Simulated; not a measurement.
Values for one crystal, relaxed and computed with plane-wave PAW PBEsol; other levels are named.

```yaml
volume_per_atom: 16.26 Å³
band_gap: 6.26 eV (indirect)
Poisson's ratio: 0.31
conduction_band_minimum: at Γ
Young's modulus: 112 GPa
HSE06 gap on the PBEsol cell: 8.84 eV
smallest_direct_gap_on_the_standard_path: 6.79 eV
```

Which of these materials gives this?
(A) LiF, zinc blende
(B) ScF3, ReO3 type
(C) AlBN2, chalcopyrite
(D) AgI, rock salt

B, ScF3, ReO3 type

Space group Pm-3m (ReO3 type). The workflow started from a Materials Project entry (that database holds measured and hypothetical structures alike); the Crystallography Open Database files this formula in space group No. 221, but the cells were not matched. Whether it is the stable phase at ambient conditions was not checked. The cell was relaxed with PBEsol under the symmetry of its start; its stability against distortions is not shown here. The run is not spin-polarised.

Potentials: the earlier of the program's two PAW sets. The files were generated under PBE; for other functionals the program regenerates the frozen cores, and for LDA and PBEsol the local potential too.
